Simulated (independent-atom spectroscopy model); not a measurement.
PrAg: microprobe k-ratios

Material: PrAg, density 7.649 g/cm³ (from a cell in the Crystallography Open Database). Simulated microprobe data: single-scattering Monte Carlo (8000 tracks, Dirac elastic cross sections, Joy-Luo stopping), k-ratios against notional pure-element standards, absorption on the way out, no fluorescence or Coster-Kronig feeding. H to Be give no line.

Beam 20 keV at normal incidence, take-off angle 52.5°.

| line | mass share (%) | k-ratio | k / mass fraction | escaping fraction | mean depth (nm) |
| --- | --- | --- | --- | --- | --- |
| Pr Lα | 56.6 | 0.521 | 0.92 | 0.87 | 320 |
| Ag Lα | 43.4 | 0.406 | 0.94 | 0.77 | 350 |

Run: 0.91 s of CPU time on 1 thread of Intel(R) Xeon(R) Processor @ 2.60GHz (shared host), peak memory 0.87 GiB. The time includes the standards where they had not yet been cached.
